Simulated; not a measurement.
Unnamed-code input:

Unnamed-code input:
```yaml
crystal:
  lattice:
    - [2.0319518003, 1.1731479189, 3.7264132974]
    - [-2.0319518003, 1.1731479189, 3.7264132974]
    - [0.0, -2.3462958378, 3.7264132974]
  atoms:
    - { symbol: Sb, position: [0.7713984037, 0.7713984037, 0.7713984037] }
    - { symbol: As, position: [0.2286045963, 0.2286045963, 0.2286045963] }
kpoints:
  mp_grid: { grid: [12, 12, 12] }
  band_path:
    path:
      - [[0.0, 0.0, 0.0], [0.5, 0.5, 0.5], [0.7672590824, 0.2327409176, 0.5]]  # Γ-T-H_2
      - [[0.5, -0.2327409176, 0.2327409176], [0.5, 0.0, 0.0], [0.0, 0.0, 0.0], [0.3663704588, -0.3663704588, 0.0]]  # H_0-L-Γ-S_0
      - [[0.6336295412, 0.0, 0.3663704588], [0.5, 0.0, 0.5], [0.0, 0.0, 0.0]]  # S_2-F-Γ
    npoints: 16
hamiltonian:
  xc: r2scan
  pseudopotentials: { kind: paw }
scf:
  n_extra_bands: 8
  convergence: { dr2_threshold: 0.0000000001 }
  occupations: { method: gaussian, width: 0.05 }
checkpoint: { write: metal.run }
output:
  forces: true
  stress: true
  eigenvalues: true
  cutoff_correction: 700 eV
  dos:
    e_range: [-15.0, 12.0]
    de: 0.05
    nscf_kmesh: { grid: [18, 18, 18] }
    projected: { site_lists: { cell: [As, Sb] } }
```

Output (shortened):

```
Pseudopotentials: kind: paw
Pseudopotential: Sb, paw, valence charge 15
Pseudopotential: As, paw, valence charge 15
Functional definition: r2SCAN
Crystal: 2 atoms, lattice volume = 53.298 Å³
Basis set: ecut = 500 eV, 1345 PW (Γ), exchange–correlation on 144×144×144 points (64 copies of the dense FFT grid, shifted against one another)
Bands: 23, of which v1, the nominal top of the filled ones, is band 15 counted from 1 (14 counted from 0)
Symmetry: 6 space group operations
Space group: R3m (ITA 160), of the structure as read, at distance tolerance 3.8e-5 Å
k-points: 189 of 1728 (time reversal used)
PAW frozen core: Sb, regenerated for the run's functional
PAW frozen core: As, regenerated for the run's functional
Initial wavefunctions: pseudopotential atomic-orbital guess
Eigensolver: davidson
Functional: x = r2scan, c = r2scan; τ floored in thin density (d = 2e-4 eV/Å³)
SCF iter   1: F=—  HF=-11363.699381 eV  |F-HF|=—  |Δ(HF+E_count)|=         —  Δρ=4.76e-3  dr2=1.03e-2  dr2_τ=2.17e-3  ethr=1.77e-3  ⟨swp⟩=6.3  Hψ=22520  notcnv=0  defer=53
all-band conjugate gradients solve this SCF's bands
preconditioner: auto → Kerker (q_TF=auto, 2.479 Å⁻¹)
SCF iter   2: F=—  HF=-11363.707992 eV  |F-HF|=—  |Δ(HF+E_count)|=   8.61e-3  Δρ=2.82e-3  dr2=3.76e-3  dr2_τ=3.56e-5  ethr=3.45e-5  ⟨swp⟩=2.0  Hψ=9630  notcnv=0  defer=576
SCF iter   3: F=—  HF=-11363.708185 eV  |F-HF|=—  |Δ(HF+E_count)|=   1.93e-4  Δρ=1.27e-3  dr2=9.08e-4  dr2_τ=9.00e-6  ethr=1.25e-5  ⟨swp⟩=2.0  Hψ=4824  notcnv=0  defer=576
SCF iter   4: F=—  HF=-11363.708235 eV  |F-HF|=—  |Δ(HF+E_count)|=   4.97e-5  Δρ=2.83e-4  dr2=5.92e-5  dr2_τ=6.06e-7  ethr=3.03e-6  ⟨swp⟩=3.0  Hψ=6608  notcnv=0  defer=576
SCF iter   5: F=—  HF=-11363.708247 eV  |F-HF|=—  |Δ(HF+E_count)|=   1.23e-5  Δρ=1.01e-4  dr2=7.93e-6  dr2_τ=1.00e-7  ethr=1.97e-7  ⟨swp⟩=2.1  Hψ=4404  notcnv=0  defer=576
SCF iter   6: F=—  HF=-11363.708249 eV  |F-HF|=—  |Δ(HF+E_count)|=   2.65e-6  Δρ=3.06e-5  dr2=5.09e-7  dr2_τ=7.37e-9  ethr=2.64e-8  ⟨swp⟩=2.3  Hψ=5024  notcnv=0  defer=576
SCF iter   7: F=—  HF=-11363.708249 eV  |F-HF|=—  |Δ(HF+E_count)|=   3.19e-7  Δρ=9.25e-6  dr2=4.04e-8  dr2_τ=1.77e-9  ethr=1.70e-9  ⟨swp⟩=2.0  Hψ=5663  notcnv=0  defer=576
SCF iter   8: F=—  HF=-11363.708249 eV  |F-HF|=—  |Δ(HF+E_count)|=   2.66e-8  Δρ=2.87e-6  dr2=5.76e-9  dr2_τ=8.96e-11  ethr=1.35e-10  ⟨swp⟩=2.0  Hψ=6605  notcnv=0  defer=576
SCF iter  10: F=-11363.708249 eV  HF=-11363.708249 eV  |F-HF|=7.28e-12  |Δ(HF+E_count)|=  4.73e-11  Δρ=3.00e-7  dr2=8.53e-11  dr2_τ=1.31e-12  ethr=1.00e-12  ⟨swp⟩=8.6  Hψ=21074  notcnv=0
SCF 1 converged in 10 iterations: F = -11363.708249 eV  dr2 = 8.53e-11
NSCF: frozen V_eff on 115 k-points
NSCF: frozen V_eff on 580 k-points
SCF converged after 10 iterations
Free energy (F): -11363.708249 eV
Harris-Foulkes:  -11363.708249 eV  (|F-HF|=7.28e-12)
Internal energy: -11363.707967 eV  (E = F + TS)
E sigma→0 (E₀):  -11363.708108 eV
Entropy (-TS):   -0.000282 eV (-0.141 meV/atom)
Estimated correction to a cutoff of 700 eV: -0.000906 eV
Fermi energy:    9.901160 eV
--- Per-component energies (eV) ---
  E_band       = -437.349903
  E_kinetic    = 308.082278
  E_local      = -3361.470583  (includes V_loc(G=0)·N_el)
  E_nonlocal   = -307.574137
  E_hartree    = 1691.927385
  E_xc         = -201.150546
  E_vxc        = -186.630844  (∫ρ·V_xc dr)
  E_paw        = -6448.625563  (= ΣΔE_a)
  E_vpaw       = -284.966573  (= ΣTr[D̂ρ^β])
  E_aug_tail   = -0.000007  (compensation charges beyond the density's cutoff)
  E_vtau       = 11.354848  (kinetic-family band-sum trace: ∫τ·v_τ [+ j·A + Jᵃ·Aᵃ] dr)
  E_ewald      = -3043.945423
  E_core_change = -0.951371  (= ΣΔE_core)
  E_smearing   = -0.000282  (= −TS)
  E_closure    =  0.000000  (closes the sum)
  Σ components = -11363.708249   (vs F -11363.708249, Δ=0.00e0)
  [band-id]    e_kinetic+e_local+e_nonlocal+2·e_hartree+e_vxc+e_vpaw+e_augmentation_tail+e_vtau = -437.350247   (vs E_band -437.349903, Δ=-3.44e-4)
--- Forces (eV/Å), atoms counted from 1 ---
  atom   1  Sb     0.00000000     0.00000000    -0.00039840
  atom   2  As     0.00000000     0.00000000     0.00039472
  max |Σ_I F_I| component: 3.68e-6 eV/Å
--- Stress (GPa, compression-positive) ---
        0.005378       0.000000       0.000000
        0.000000       0.005378       0.000000
        0.000000       0.000000       0.005759
  P = ⅓ Tr σ = 0.0055 GPa (0.055 kbar)
  The stress holds the Pulay correction. Without it, at fixed plane waves, as pw.x and ABINIT print it: P = -0.0076 GPa
  The stress includes an estimate of the error left by incomplete SCF convergence (largest component 0.0001 GPa).
--- Band table (eV; the first three rows and the last of 189) ---
  k-point 0: bands = ["-26.9514", "-26.9514", "-26.9331", "-26.9331", "-26.9236", "-20.4990", "-20.4990", "-20.4593", "-20.4593", "-20.4488", "-4.4276", "4.2173", "7.3745", "7.7881", "7.7881", "11.7495", "12.7487", "12.7487", "16.3122", "16.3122", "16.5996", "18.0110", "18.1864"]
  k-point 1: bands = ["-26.9514", "-26.9513", "-26.9331", "-26.9331", "-26.9236", "-20.4992", "-20.4984", "-20.4596", "-20.4595", "-20.4484", "-4.3438", "3.8995", "7.4149", "7.7412", "7.8149", "11.8422", "12.5459", "12.6339", "15.7782", "16.2471", "16.2524", "18.6196", "18.7558"]
  k-point 2: bands = ["-26.9513", "-26.9511", "-26.9330", "-26.9330", "-26.9234", "-20.4998", "-20.4967", "-20.4603", "-20.4600", "-20.4471", "-4.0943", "3.1027", "7.3529", "7.6220", "8.0513", "11.7094", "12.1795", "12.2920", "15.3658", "16.0149", "16.4813", "19.9296", "20.0273"]
  k-point 188: bands = ["-26.9513", "-26.9513", "-26.9326", "-26.9326", "-26.9234", "-20.5005", "-20.5005", "-20.4575", "-20.4575", "-20.4470", "-3.1923", "0.2913", "8.1291", "8.1291", "9.3724", "10.5393", "10.5393", "11.4617", "17.5663", "19.7601", "19.7601", "20.6782", "20.9351"]
  band table: 23 of 23 bands, residual norms ≤ 1.0e-3 eV
```

Cost: around 60 core-seconds (rough) on shared cores.

The first step of the workflow began from a Materials Project structure, measured or hypothetical; the Crystallography Open Database copy checked does not list it. COD files the formula under space group No. 166, so this cell is another polymorph or a model. Whether it is the stable phase at ambient conditions was not checked. Symmetry was held in the r²SCAN relaxation; its stability against distortions is not shown here. A crystal of weakly bound layers computed without a dispersion correction: the cell and the soft elastic constants depend strongly on that. Scalar-relativistic: spin–orbit coupling is off unless named, which matters more the heavier the elements.

Potentials: the later of the program's two PAW sets.

The unnamed code is a plane-wave DFT program.
